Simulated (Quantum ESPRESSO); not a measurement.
# Kohn-Sham bands of GeS2 (I-42d)

```xyz
6
Lattice="5.6834 0.0000 0.0000 0.0000 5.6834 0.0000 -2.8417 -2.8417 4.4859" Properties=species:S:1:pos:R:3 pbc="T T T"
Ge     0.0000     0.0000     0.0000
Ge     0.0000    -2.8417     2.2430
S     -1.4208    -1.2954    -1.1215
S     -1.2954     1.4208     1.1215
S      1.4208     1.2954    -1.1215
S      1.2954    -1.4208     1.1215
```

Structure: Materials Project mp-7582, symmetrised, not relaxed again. COD (Crystallography Open Database) has the formula in 5 space groups, this one among them (matched by group alone). Method: LDA plane waves in Quantum ESPRESSO 7.5 (PseudoDojo norm-conserving files, 63 Ry, no spin polarisation, no spin-orbit coupling), Bloch states on a 6×6×6 mesh through Γ, Wannier90 4.0.1. Density: 8×8×8 mesh, cold smearing 0.01 Ry. Spin-orbit coupling, left out, would split the p-like bands by a few tenths of an eV.

Energies are relative to the valence-band maximum; weights are on the orthonormalised atomic waves of the pseudopotential files, averaged over the group. 52 electrons a cell are treated as valence.

Question: Into which isolated groups do the bands fall, where do they lie and what are they made of?

Answer: 
```json
[
 {"bands": "1–10", "from (eV)": "-24.64", "to (eV)": "-24.55", "filling": "filled", "weight on atomic waves": "Ge 3d 100 %"},
 {"bands": "11–14", "from (eV)": "-14.18", "to (eV)": "-11.25", "filling": "filled", "weight on atomic waves": "S 3s 68 %, Ge 4p 16 %, Ge 4s 12 %"},
 {"bands": "15–16", "from (eV)": "-9.12", "to (eV)": "-5.04", "filling": "filled", "weight on atomic waves": "S 3p 38 %, Ge 4s 33 %, S 3s 19 %"},
 {"bands": "17–26", "from (eV)": "-4.71", "to (eV)": "0.00", "filling": "filled", "weight on atomic waves": "S 3p 80 %, Ge 4p 14 %"}
]
```

The Kohn-Sham gap over both meshes and the path is 2.42 eV.
